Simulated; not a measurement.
## Field gradients at the nuclei in NaYZnS3O12

The cell is a computed structure from the Materials Project (it need not be an observed phase), taken as it stands.

```cif
data_NaYZnS3O12
_symmetry_space_group_name_H-M 'R3c:H'
_symmetry_Int_Tables_number 161
_cell_length_a 8.9542
_cell_length_b 8.9542
_cell_length_c 23.6462
_cell_angle_alpha 90.000
_cell_angle_beta 90.000
_cell_angle_gamma 120.000
loop_
_atom_site_label
_atom_site_type_symbol
_atom_site_symmetry_multiplicity
_atom_site_Wyckoff_symbol
_atom_site_fract_x
_atom_site_fract_y
_atom_site_fract_z
Na Na 6 a 0.0000 0.0000 0.5056
Y Y 6 a 0.0000 0.0000 0.3521
Zn Zn 6 a 0.0000 0.0000 0.6513
S S 18 b 0.6231 0.6562 0.4156
O13 O 18 b 0.1866 0.9709 0.6978
O19 O 18 b 0.8049 0.0165 0.3004
O25 O 18 b 0.1930 0.1674 0.5884
O31 O 18 b 0.7985 0.8133 0.4115
```

One atom of each set is listed; the run and its k-mesh use a cell of 36 atoms with edges of 9.43, 9.43, 9.43 Å.

All values are calculated (DFT, r2SCAN, plane waves and PAW, scalar-relativistic, 500 eV cutoff, Γ-centred 3×3×3 k-points, Fermi–Dirac smearing 0.02 eV), not measured.

C_Q = eQV_zz/h, which is 24.18 MHz for Q = 1 b and V_zz = 10²¹ V/m²; η = (V_xx − V_yy)/V_zz. ν_Q = 3|C_Q|/[2I(2I − 1)].

Na-23: I = 3/2, Q = 104.0 mb; ⁶⁷Zn: I = 5/2, Q = 122.0 mb; 33S: I = 3/2, Q = -69.40 mb; 17O: I = 5/2, Q = -25.58 mb. Quadrupole moments are those of Pyykkö's year-2017 table.

**Question.** What field gradients does the calculation give at each kind of site?

**Answer.** 

```csv
site,atoms,first shell,C_Q (MHz),η,ν_Q (MHz)
Na,2,6 O at 2.54–2.83 Å,-1.56,0.00,0.780
Zn,2,6 O at 2.12–2.20 Å,-0.165,0.00,0.025
S,6,4 O at 1.48–1.50 Å,1.97,0.16,0.984
O13,6,"1 S at 1.48 Å, 1 Zn at 2.12 Å, angle 153°",-9.60,0.10,1.44
O19,6,"1 S at 1.48 Å, 1 Y at 2.20 Å, angle 155°",-8.61,0.04,1.29
O25,6,"1 S at 1.49 Å, 1 Zn at 2.20 Å, angle 143°; also 1 Na at 2.54 Å",-9.28,0.21,1.39
O31,6,"1 S at 1.50 Å, 1 Y at 2.24 Å, angle 145°; also 1 Na at 2.83 Å",-8.88,0.10,1.33
```

An axis of threefold or higher order runs through Na and Zn, so V_zz lies along it and η is zero. At O13, O19, O25 and O31 V_zz points along the shorter of its two bonds, to S (within 4°) in each case.

Y has no stable isotope with a ground-state quadrupole moment in the table, so these sites are left out.

The largest force is 0.5 eV/Å, so the atoms aren't at the calculated equilibrium and relaxing them would move these values. Without spin–orbit coupling (the program notes it for Y) the gradients can shift by some per cent, and by up to a factor of two, as the program warns. With these PAW files V_zz is typically within 2 to 3 % of all-electron values, but misses above 10 % occur on Zn.

The run took 91 s of wall time (91 s of CPU time) and 2.5 GiB at its peak, on 1 thread of Intel Xeon Platinum 8488C (Sapphire Rapids) (x86_64; 4 cores open to the job, memory cap 2.5 GiB, no GPU), a shared host with a load of 0.5 a core.
